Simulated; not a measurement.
A run. Input:

Input:
```yaml
crystal:
  lattice:
    - [2.9783805726, 0.0, 0.0]
    - [0.0, 2.9783805726, 0.0]
    - [0.0, 0.0, 2.989382129]
  atoms:
    - { symbol: Al, position: [0.0, 0.0, 0.5] }
    - { symbol: Ru, position: [0.5, 0.5, 0.0] }
kpoints:
  mp_grid: { grid: [14, 14, 14] }
hamiltonian:
  xc: r2scan
  pseudopotentials: { kind: paw }
scf:
  occupations: { method: gaussian, width: 0.1 }
relax:
  f_tol: 0.002
  max_steps: 60
  cell: { stress_tol: 0.015 }
output: { eigenvalues: true }
```

Output (shortened):

```
Pseudopotential: Al, paw, valence charge 3
Pseudopotential: Ru, paw, valence charge 16
Functional definition: r2SCAN
Crystal: 2 atoms, lattice volume = 26.518 Å³
Basis set: ecut = 500 eV, 691 PW (Γ), exchange–correlation on 96×96×96 points (64 copies of the dense FFT grid, shifted against one another)
Bands: 14, of which v1, the nominal top of the filled ones, is band 10 counted from 1 (9 counted from 0)
Symmetry: 16 space group operations
Space group: P4/mmm (ITA 123), of the structure as read, at distance tolerance 3.0e-5 Å
k-points: 288 of 2744
SCF iter   1: F=—  HF=-6432.522203 eV  |F-HF|=—  |Δ(HF+E_count)|=         —  Δρ=6.98e-3  dr2=6.13e-3  dr2_τ=2.26e-2  ethr=1.77e-3  ⟨swp⟩=5.0  Hψ=22011  notcnv=0
preconditioner: auto → none
SCF iter   2: F=—  HF=-6432.541176 eV  |F-HF|=—  |Δ(HF+E_count)|=   1.90e-2  Δρ=3.96e-3  dr2=2.66e-3  dr2_τ=7.33e-5  ethr=3.23e-5  ⟨swp⟩=2.0  Hψ=10194  notcnv=0  defer=48
SCF iter   3: F=—  HF=-6432.541884 eV  |F-HF|=—  |Δ(HF+E_count)|=   7.08e-4  Δρ=3.99e-3  dr2=5.87e-3  dr2_τ=4.39e-4  ethr=1.40e-5  ⟨swp⟩=2.0  Hψ=5550  notcnv=0  defer=48
SCF iter   4: F=—  HF=-6432.540599 eV  |F-HF|=—  |Δ(HF+E_count)|=   1.28e-3  Δρ=4.61e-4  dr2=2.59e-5  dr2_τ=7.97e-6  ethr=1.40e-5  ⟨swp⟩=2.6  Hψ=6292  notcnv=0  defer=48
SCF iter   5: F=—  HF=-6432.540600 eV  |F-HF|=—  |Δ(HF+E_count)|=   7.57e-7  Δρ=1.65e-4  dr2=7.01e-6  dr2_τ=4.15e-7  ethr=1.36e-7  ⟨swp⟩=2.5  Hψ=6863  notcnv=0  defer=48
SCF iter   6: F=-6432.540600 eV  HF=-6432.540600 eV  |F-HF|=9.44e-9  |Δ(HF+E_count)|=   1.81e-7  Δρ=2.06e-5  dr2=4.24e-8  dr2_τ=8.55e-9  ethr=5.26e-10  ⟨swp⟩=4.0  Hψ=18525  notcnv=0
SCF 1 converged in 6 iterations: F = -6432.540600 eV  dr2 = 4.24e-8
relax step   1: F+E_penalty+E_count = -6432.54059999 eV  Δ(F+E_penalty+E_count) = +0.000e0 eV  max|allowed force component| = 0.0 eV/Å  Δτ_max = 0.0000 Å  P = +0.120 GPa  Ω = 26.518 Å³  (6 SCF iters, dr2 threshold 1.00e-7 eV, accepted)
Crystal: 2 atoms, lattice volume = 26.536 Å³
iter 1 solved again at ethr=9.50e-8 eV; its pass at ethr=3.10e-3 eV (dr2=1.80e-5 eV) is discarded
SCF iter   1: F=—  HF=-6432.540357 eV  |F-HF|=—  |Δ(HF+E_count)|=         —  Δρ=3.85e-4  dr2=1.61e-5  dr2_τ=3.55e-4  ethr=9.50e-8  ⟨swp⟩=3.0  Hψ=26064  notcnv=0
preconditioner: auto → none
SCF iter   2: F=—  HF=-6432.540719 eV  |F-HF|=—  |Δ(HF+E_count)|=   3.62e-4  Δρ=2.86e-4  dr2=1.02e-5  dr2_τ=7.38e-7  ethr=8.49e-8  ⟨swp⟩=2.0  Hψ=6783  notcnv=0
SCF iter   3: F=—  HF=-6432.540719 eV  |F-HF|=—  |Δ(HF+E_count)|=   1.30e-7  Δρ=1.62e-4  dr2=2.40e-6  dr2_τ=1.67e-7  ethr=5.39e-8  ⟨swp⟩=2.3  Hψ=5553  notcnv=0
SCF iter   4: F=—  HF=-6432.540720 eV  |F-HF|=—  |Δ(HF+E_count)|=   1.36e-6  Δρ=8.43e-5  dr2=1.93e-6  dr2_τ=2.06e-7  ethr=1.26e-8  ⟨swp⟩=2.4  Hψ=6261  notcnv=0
SCF iter   5: F=-6432.540720 eV  HF=-6432.540720 eV  |F-HF|=5.25e-8  |Δ(HF+E_count)|=   2.91e-7  Δρ=1.94e-5  dr2=8.55e-8  dr2_τ=5.00e-9  ethr=1.05e-9  ⟨swp⟩=3.1  Hψ=15799  notcnv=0
SCF 2 converged in 5 iterations: F = -6432.540720 eV  dr2 = 8.55e-8
relax step   2: F+E_penalty+E_count = -6432.54071991 eV  Δ(F+E_penalty+E_count) = -1.199e-4 eV  max|allowed force component| = 0.0 eV/Å  Δτ_max = 0.0000 Å  P = -0.031 GPa  Ω = 26.536 Å³  energy of the carried Pulay correction = -7.972e-6 eV  (5 SCF iters, dr2 …
Crystal: 2 atoms, lattice volume = 26.532 Å³
iter 1 solved again at ethr=4.15e-9 eV; its pass at ethr=3.10e-3 eV (dr2=7.89e-7 eV) is discarded
SCF iter   1: F=—  HF=-6432.540715 eV  |F-HF|=—  |Δ(HF+E_count)|=         —  Δρ=7.22e-5  dr2=4.05e-7  dr2_τ=1.26e-5  ethr=4.15e-9  ⟨swp⟩=3.1  Hψ=25923  notcnv=0
preconditioner: auto → none
SCF iter   2: F=—  HF=-6432.540729 eV  |F-HF|=—  |Δ(HF+E_count)|=   1.37e-5  Δρ=5.28e-5  dr2=3.48e-7  dr2_τ=1.87e-8  ethr=2.13e-9  ⟨swp⟩=2.0  Hψ=6798  notcnv=0
SCF iter   3: F=—  HF=-6432.540729 eV  |F-HF|=—  |Δ(HF+E_count)|=   1.07e-8  Δρ=2.51e-5  dr2=8.06e-8  dr2_τ=1.03e-8  ethr=1.83e-9  ⟨swp⟩=2.6  Hψ=6159  notcnv=0
SCF iter   4: F=—  HF=-6432.540729 eV  |F-HF|=—  |Δ(HF+E_count)|=   3.03e-8  Δρ=1.41e-5  dr2=5.89e-8  dr2_τ=6.68e-9  ethr=4.24e-10  ⟨swp⟩=2.5  Hψ=6284  notcnv=0
SCF iter   5: F=-6432.540729 eV  HF=-6432.540729 eV  |F-HF|=3.05e-9  |Δ(HF+E_count)|=   1.19e-8  Δρ=4.70e-6  dr2=5.42e-9  dr2_τ=1.71e-10  ethr=8.80e-11  ⟨swp⟩=3.0  Hψ=14367  notcnv=0
SCF 3 converged in 5 iterations: F = -6432.540729 eV  dr2 = 5.42e-9
relax step   3: F+E_penalty+E_count = -6432.54072916 eV  Δ(F+E_penalty+E_count) = -9.242e-6 eV  max|allowed force component| = 0.0 eV/Å  Δτ_max = 0.0000 Å  P = -0.001 GPa  Ω = 26.532 Å³  energy of the carried Pulay correction = -6.325e-6 eV  (5 SCF iters, dr2 …
Crystal: 2 atoms, lattice volume = 26.532 Å³
iter 1 solved again at ethr=8.07e-9 eV; its pass at ethr=3.10e-3 eV (dr2=1.53e-6 eV) is discarded
SCF iter   1: F=—  HF=-6432.540729 eV  |F-HF|=—  |Δ(HF+E_count)|=         —  Δρ=1.06e-4  dr2=6.10e-8  dr2_τ=1.81e-8  ethr=8.07e-9  ⟨swp⟩=3.2  Hψ=33243  notcnv=0
preconditioner: auto → none
SCF iter   2: F=—  HF=-6432.540734 eV  |F-HF|=—  |Δ(HF+E_count)|=   5.30e-6  Δρ=5.29e-5  dr2=1.63e-8  dr2_τ=1.79e-7  ethr=3.21e-10  ⟨swp⟩=2.1  Hψ=5871  notcnv=0
SCF iter   3: F=—  HF=-6432.540736 eV  |F-HF|=—  |Δ(HF+E_count)|=   1.72e-6  Δρ=1.23e-5  dr2=2.09e-8  dr2_τ=7.87e-9  ethr=8.60e-11  ⟨swp⟩=2.1  Hψ=6459  notcnv=0
SCF iter   4: F=—  HF=-6432.540736 eV  |F-HF|=—  |Δ(HF+E_count)|=   4.93e-8  Δρ=3.09e-6  dr2=3.82e-10  dr2_τ=5.66e-10  ethr=8.60e-11  ⟨swp⟩=2.3  Hψ=5709  notcnv=0
SCF iter   5: F=—  HF=-6432.540736 eV  |F-HF|=—  |Δ(HF+E_count)|=   5.58e-9  Δρ=5.97e-7  dr2=2.75e-11  dr2_τ=6.40e-12  ethr=2.01e-12  ⟨swp⟩=2.1  Hψ=5914  notcnv=0
SCF iter   6: F=-6432.540736 eV  HF=-6432.540736 eV  |F-HF|=9.09e-13  |Δ(HF+E_count)|=  1.05e-10  Δρ=6.76e-8  dr2=3.48e-13  dr2_τ=2.85e-13  ethr=1.00e-12  ⟨swp⟩=4.0  Hψ=17907  notcnv=0
SCF 4 converged in 6 iterations: F = -6432.540736 eV  dr2 = 3.48e-13
relax step   4: F+E_penalty+E_count = -6432.54073597 eV  Δ(F+E_penalty+E_count) = -6.819e-6 eV  max|allowed force component| = 0.0 eV/Å  Δτ_max = 0.0000 Å  P =  0.000 GPa  Ω = 26.532 Å³  stress off target by 1.36e-3 GPa  SCF on the basis re-selected at this …
basis re-selected at this cell: Δ(F+E_penalty+E_count) = -6.819e-6 eV, ΔP = +0.000 GPa vs the last step
the relaxation is at rest under the 16 symmetry operations that the run kept from its start: a minimum is not shown …
SCF converged after 6 iterations
Free energy (F): -6432.540736 eV
Harris-Foulkes:  -6432.540736 eV  (|F-HF|=9.09e-13)
Internal energy: -6432.531114 eV  (E = F + TS)
E sigma→0 (E₀):  -6432.535925 eV
Entropy (-TS):   -0.009622 eV (-4.811 meV/atom)
Fermi energy:    16.142610 eV
--- Per-component energies (eV) ---
  E_band       = -133.292166
  E_kinetic    = 543.676449
  E_local      = -1788.875832  (includes V_loc(G=0)·N_el)
  E_nonlocal   = 353.941924
  E_hartree    = 636.259751
  E_xc         = -223.046935
  E_vxc        = -301.623809  (∫ρ·V_xc dr)
  E_paw        = -3953.256807  (= ΣΔE_a)
  E_vpaw       = -233.555554  (= ΣTr[D̂ρ^β])
  E_aug_tail   = 0.000091  (compensation charges beyond the density's cutoff)
  E_vtau       = 20.625072  (kinetic-family band-sum trace: ∫τ·v_τ [+ j·A + Jᵃ·Aᵃ] dr)
  E_ewald      = -2000.858691
  E_core_change = -0.371064  (= ΣΔE_core)
  E_smearing   = -0.009622  (= −TS)
  E_closure    = 0.000000  (closes the sum)
  Σ components = -6432.540736   (vs F -6432.540736, Δ=0.00e0)
  [band-id]    e_kinetic+e_local+e_nonlocal+2·e_hartree+e_vxc+e_vpaw+e_augmentation_tail+e_vtau = -133.292158   (vs E_band -133.292166, Δ=8.31e-6)
--- Forces (eV/Å), atoms counted from 1 ---
  atom   1  Al     0.00000000     0.00000000     0.00000000
  atom   2  Ru     0.00000000     0.00000000     0.00000000
  max |Σ_I F_I| component: 0.0 eV/Å
--- Stress (GPa, compression-positive) ---
       -0.000037       0.000000       0.000000
        0.000000      -0.000037       0.000000
        0.000000       0.000000      -0.001358
  P = ⅓ Tr σ = -0.0005 GPa (-0.005 kbar)
--- Band table (eV; the first three rows and the last of 288) ---
  k-point 0: bands = ["-57.7676", "-26.9332", "-26.9332", "-26.9332", "5.9371", "12.4153", "12.4153", "16.3131", "16.3131", "16.3131", "22.7095", "22.7098", "22.7098", "27.6490"]
  k-point 1: bands = ["-57.7667", "-26.9451", "-26.9322", "-26.9322", "6.0413", "12.4499", "12.4532", "16.1836", "16.1836", "16.3258", "22.1945", "22.9175", "22.9175", "27.4114"]
  k-point 2: bands = ["-57.7641", "-26.9785", "-26.9293", "-26.9293", "6.3490", "12.5245", "12.5622", "15.8528", "15.8528", "16.3617", "21.1112", "23.4829", "23.4829", "26.7912"]
  k-point 287: bands = ["-57.7136", "-27.1128", "-27.1128", "-27.1128", "11.1786", "11.1786", "11.1786", "17.9818", "17.9818", "19.3968", "20.4953", "20.4953", "20.4953", "25.1951"]
--- Relaxed structure (3 steps of the walk, 3 accepted, 1 SCFs on fresh bases) ---
  F+E_penalty+E_count = -6432.54073597 eV   max|allowed force component| = 0.0 eV/Å   (the final SCF, on the basis selected at the relaxed cell)
  cell:  # Å, volume = 26.5323 Å³
    - [2.9825692201547147, 0.0, 0.0]
    - [0.0, 2.9825692201547147, 0.0]
    - [0.0, 0.0, 2.982592102851125]
  atoms:
    - { symbol: Al, position: [0.0, 0.0, 0.5000000000000001] }
    - { symbol: Ru, position: [0.5, 0.5, 0.0] }
```

Cost: about 40 core-seconds (a rough figure) on shared cores.

The start is a slightly tetragonal cell (P4/mmm), whose symmetry was held in the r²SCAN relaxation. The relaxed cell is cubic within the run's tolerance: Pm-3m (CsCl type). The run is not spin-polarised. Spin–orbit coupling is left out wherever it is not named.

Potentials: the later of the program's two PAW sets.

The program is a plane-wave DFT code.
